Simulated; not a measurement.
TiV3O8 (Cmmm) at 2 levels of theory

One geometry, relaxed with PBE; plane waves with PAW potentials, scalar-relativistic. Collinear spin, ending at 3.0 μB a primitive cell. Gaps are the least over mesh and band path; pressure is positive in compression.

Space group Cmmm (No. 65). a = 6.486 Å, b = 6.520 Å, c = 5.749 Å, α = 90.00°, β = 90.00°, γ = 90.00°
```json
{"atom": "Ti", "site": "2d", "symmetry": "mmm", "x": "0.0000", "y": "0.0000", "z": "0.5000"}
{"atom": "V", "site": "4l", "symmetry": "mm2", "x": "0.5000", "y": "0.0000", "z": "0.7561"}
{"atom": "V", "site": "2a", "symmetry": "mmm", "x": "0.0000", "y": "0.0000", "z": "0.0000"}
{"atom": "O", "site": "4i", "symmetry": "m2m", "x": "0.5000", "y": "0.2012", "z": "0.0000"}
{"atom": "O", "site": "4j", "symmetry": "m2m", "x": "0.5000", "y": "0.1926", "z": "0.5000"}
{"atom": "O", "site": "8o", "symmetry": ".m.", "x": "0.8005", "y": "0.0000", "z": "0.7562"}
```

```tsv
level	cutoff (eV)	k mesh	gap (eV)	pressure (GPa)	largest moment (μB)
PBE	420	8×8×8	0	0.0	0.81
```

Task: What comes out on the same cell with r2SCAN?

Result:
| level | cutoff (eV) | k mesh | gap (eV) | pressure (GPa) | largest moment (μB) |
| --- | --- | --- | --- | --- | --- |
| r2SCAN | 500 | 8×8×8 | 0 | -5.4 | 0.88 |

The state reached may not be the lowest one. Moments started parallel, and an antiferromagnetic order may lie lower.

It was reached by relaxing an invented guess, and it needn't be the stable form of this composition.

Time and hardware: 3 of the runs behind this (inputs of 12 atoms) took 2.6 to 9.8 min of wall time each, on 4 threads of Intel Xeon at 2.5 GHz (Skylake/Cascade Lake). Among them: PBE cell relaxation, 5.7 min; r2SCAN single point, 9.8 min. Each time covers all that its run computed. The hosts were shared, so the times are rough. The program was a development build.
